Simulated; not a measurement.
AlN:
Space group Fm-3m (No. 225); a = 4.071 Å, b = 4.071 Å, c = 4.071 Å, α = 90.00°, β = 90.00°, γ = 90.00°

| atom | site | symmetry | x | y | z |
|---|---|---|---|---|---|
| Al | 4a | m-3m | 0.0000 | 0.0000 | 0.0000 |
| N | 4b | m-3m | 0.5000 | 0.5000 | 0.5000 |
(The calculation used a cell of 2 atoms; values per cell refer to that cell.)

Relaxed with PBE.

Decompose the optical modes at the zone centre into irreducible representations, and say which are infrared and Raman allowed.

Point group m-3m: Γ_opt = T1u. Infrared: T1u. Raman: none.

Assign frequencies (DFPT, the unnamed program at the PBE level (PAW); without the LO–TO term).

T1u 440 cm⁻¹.

This is a known high-pressure phase of the composition, computed here at zero pressure and temperature. Symmetry was held in the PBE relaxation; phonons on a q-mesh show no instability.

Potentials: the later of the program's two PAW sets.
